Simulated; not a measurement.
# Formation energy of AcO in the rocksalt structure

Level of theory: DFT, PBEsol, scalar-relativistic, no spin polarisation; plane waves to 600 eV with PAW datasets, Γ-centred 10×10×10 mesh, 0.05 eV Gaussian smearing; PAW files: the program's generated set soft_2.

The structure was built from a prototype; whether the compound forms in it isn't claimed.

Symmetry: Fm-3m, No. 225, cubic system. The conventional cell has a = 5.309 Å, b = 5.309 Å, c = 5.309 Å, α = 90.00°, β = 90.00°, γ = 90.00°. Around Ac (site symmetry m-3m) lie 6 O at 2.65 Å. O (site symmetry m-3m) is surrounded by 6 Ac at 2.65 Å. (Shells end 15 % past the nearest neighbour.)

The elements were computed in their standard states (gases as isolated molecules) with the same datasets, cutoff and functional (metals past bismuth relaxed, though not below 94.5 % of their measured volumes, the rest of the way estimated from pressure and bulk modulus). Absolute energies hang on the potentials; compare differences alone.

Energy of the relaxed cell (2 atoms, smearing extrapolated to zero): -16422.051 eV. Elements, in eV/atom: Ac -15858.377, O -558.292.

Question: What is the formation energy?

Answer: [-16422.051 − (1 × -15858.377 + 1 × -558.292)] / 2 = -2.69 eV/atom, or -260 kJ per mole of atoms.

The value is for 0 K, without zero-point energy and without any correction for the binding of gas molecules. Uncorrected semilocal values for oxides, chalcogenides and halides often miss by tenths of an eV an atom. A negative value shows stability against the elements alone, not against other compounds or structures.

The calculation's cell holds 27 valence electrons, an odd number. Without magnetic order each band takes two, so one stays part-filled and the crystal must be a metal. A formal count (Ac³⁺, O²⁻) leaves 1 electron a formula unit beyond the anions' closed shells. It goes into the bands above the anion p states, which fits the metal found.

The equation of state has an unusual shape (B0′ outside 2.8 to 7.5), so B0 is less sure. Spin–orbit coupling, which matters for such heavy elements, is left out. Spin polarisation wasn't tried.

Cost: 5 of the runs behind this (PBEsol single point; inputs of 2 atoms) took 1.3 to 3.9 s of wall time each (median 1.4 s), on 4 threads (processor not recorded). The program was a development build.
